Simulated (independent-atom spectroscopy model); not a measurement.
**Ion backscattering of Lu₂Mn₁₂P₇**

Material: Lu₂Mn₁₂P₇, density 7.282 g/cm³ (from a DFT-relaxed cell). Simulated ion backscattering from a thin film (Rutherford cross sections with L'Ecuyer screening, mean atomic weights, no energy loss or resonances); ideal resolution, and atoms about as light as the ion give no peak.

Conditions: 2 MeV ⁴He ions, scattering angle 150°.

| energy (keV) | assignment | relative intensity | kinematic factor | cross section (b/sr) |
| --- | --- | --- | --- | --- |
| 1231 | P | 15.4 | 0.6156 | 0.325 |
| 1523 | Mn | 74.6 | 0.7615 | 0.918 |
| 1836 | Lu | 100.0 | 0.9182 | 7.39 |

Problem. How do the shares of the listed intensity compare with the atomic fractions?

Solution. Lu: 52.6 % of the intensity, 9.5 % of the atoms; Mn: 39.3 % of the intensity, 57.1 % of the atoms; P: 8.1 % of the intensity, 33.3 % of the atoms. The Rutherford cross section grows roughly as Z².
